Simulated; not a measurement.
A starting guess for WC:

```
CELL_PARAMETERS angstrom
      0.00000     2.37000     2.37000
      2.37000     0.00000     2.37000
      2.37000     2.37000     0.00000
ATOMIC_POSITIONS crystal
  W  0.00000 0.00000 0.00000
  C  0.25000 0.25000 0.25000
```

**Question.** What pressure does DFT-PBEsol with PAW potentials find here?

**Answer.** -12.7 GPa.

**Question.** Cell and atoms are relaxed under the start's symmetry. What changes?

**Answer.** The volume shrinks by 4.9 % and the energy changes by -27 meV/atom; space group F-43m. Structure at the end of this first relaxation, on a coarse k-mesh:
```
CELL_PARAMETERS angstrom
      0.00000     2.33033     2.33033
      2.33033     0.00000     2.33033
      2.33033     2.33033     0.00000
ATOMIC_POSITIONS crystal
  W  0.00000 0.00000 0.00000
  C  0.25000 0.25000 0.25000
```

The start of the workflow was typed in or built on a structure type; neither database checked (COD, Materials Project) lists it. It is not the phase usual at ambient conditions (space group No. 187). The PBEsol relaxation kept the symmetry of its start; whether a distortion lowers the energy is not shown. The run is not spin-polarised. Its formation energy is positive at this level, so the cell may be metastable or incomplete. Scalar-relativistic: spin–orbit coupling is off unless named, which matters more the heavier the elements.

Potentials: the later of the program's two PAW sets.
